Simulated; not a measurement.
Property card for ZnSnO3

ZnSnO₃:
```cif
data_O18Sn6Zn6
_chemical_formula_sum 'Zn6 Sn6 O18'
_space_group_name_H-M_alt 'R3c :H'
_space_group_IT_number 161
_space_group_name_Hall 'R 3 -2"c'
_cell_length_a 5.26471
_cell_length_b 5.26471
_cell_length_c 14.02895
_cell_angle_alpha 90.000
_cell_angle_beta 90.000
_cell_angle_gamma 120.000
loop_
_atom_site_label
_atom_site_type_symbol
_atom_site_symmetry_multiplicity
_atom_site_Wyckoff_symbol
_atom_site_fract_x
_atom_site_fract_y
_atom_site_fract_z
_atom_site_occupancy
Zn1 Zn 6 a 0.00000 0.00000 0.28353 1
Sn1 Sn 6 a 0.00000 0.00000 0.00113 1
O1 O 18 b 0.37031 0.02254 0.23798 1
```
(The calculation used a cell of 10 atoms; values per cell refer to that cell.)

Space group R3c (No. 161); conventional cell a = b = 5.265 Å, c = 14.029 Å, α = β = 90.00°, γ = 120.00°.

Method: the unnamed program at the HSE06 level (PAW). Structure relaxed to zero pressure with the same functional. Other levels are named where they apply.

Cell and energy:

| Property | Value |
|---|---|
| Volume per atom | 11.22 Å³ |
| Density | 6.87 g/cm³ |

Electronic structure:

| Property | Value |
|---|---|
| Band gap | 3.19 eV (direct) |
| Valence-band maximum | at Γ |
| Conduction-band minimum | at Γ |
| Gap with spin–orbit coupling | 3.19 eV (at the special points and the edges found without it) |

Mechanics:

| Property | Result |
|---|---|
| Bulk modulus (Birch–Murnaghan fit) | 192 GPa |
| Pressure derivative B′ | 4.5 |

Charges:

| Quantity | Result |
|---|---|
| Bader charges | Zn +1.37, Sn +2.60, O -1.32 e |

Symmetry was held in the HSE06 relaxation. The hybrid was solved on a coarse mesh, the path and, where they were found, the r²SCAN edge points; its band edges are the extreme levels among these. Spin–orbit coupling is left out wherever it is not named.

Potentials: the later of the program's two PAW sets.
